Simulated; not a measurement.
Relaxation of BeV

Computed with DFT PBEsol, scalar-relativistic, plane waves, PAW. (420 eV cutoff, 14×14×14 k-mesh, Gaussian smearing of 0.10 eV, no spin polarisation)

What was changed in TiB: B → Be, Ti → V on all its sites, cell and atoms relaxed.

Command:

```bash
dft run input.yaml --threads 1 --pin off --max-ram 2560MiB --backend cpu --events-out ev --progress --plain --runs-dir out
```

Input:

```yaml
crystal:
  lattice:
    - [0.0, 2.4866644302, 2.4866644302]
    - [2.4866644302, 0.0, 2.4866644302]
    - [2.4866644302, 2.4866644302, 0.0]
  atoms:
    - { symbol: V, position: [0.75, 0.75, 0.75] }
    - { symbol: Be, position: [0.0, 0.0, 0.0] }
basis:
  ecutwfc: 420
kpoints:
  mp_grid: { grid: [14, 14, 14] }
hamiltonian:
  xc: pbesol
scf:
  occupations: { method: gaussian, width: 0.1 }
output:
  forces: true
  stress: true
  eigenvalues: true
relax:
  adjacent_minimum: "off"
  f_tol: 0.01
  max_steps: 60
  cell: { stress_tol: 0.1 }
```

F is the free energy. Steps run on the plane waves of an earlier cell, but the last one, and at times one on the way, on a freshly chosen basis, so a repeated geometry can differ a little in energy.

Steps:

| step | F − F(1) (eV) | largest force component (eV/Å) | V (Å³/atom) | P (GPa) |
| --- | --- | --- | --- | --- |
| 1 | 0.0000 | 0.000 | 15.376 | -1.48 |
| 2 | -0.0024 | 0.000 | 15.205 | -0.69 |
| 3 | -0.0031 | 0.000 | 15.060 | 0.02 |
| 4 | -0.0029 | 0.000 | 15.060 | 0.02 |

Relaxed structure:

```cif
data_structure
_symmetry_space_group_name_H-M 'P 1'
_symmetry_Int_Tables_number 1
_cell_length_a 3.4924
_cell_length_b 3.4924
_cell_length_c 3.4924
_cell_angle_alpha 60.000
_cell_angle_beta 60.000
_cell_angle_gamma 60.000
_cell_volume 30.12
loop_
_atom_site_label
_atom_site_type_symbol
_atom_site_fract_x
_atom_site_fract_y
_atom_site_fract_z
_atom_site_occupancy
V1 V 0.75000 0.75000 0.75000 1
Be1 Be 0.00000 0.00000 0.00000 1
```

Symmetry: F-43m, No. 216, cubic system. Conventional cell: a = 4.939 Å, b = 4.939 Å, c = 4.939 Å, α = 90.00°, β = 90.00°, γ = 90.00°. V (site symmetry -43m) has 4 Be at 2.14 Å as nearest neighbours. Around Be (site symmetry -43m) lie 4 V at 2.14 Å.

The run converged. It took 27 s on 1 thread of Arm Neoverse N1 (shared host), peak memory 0.35 GiB.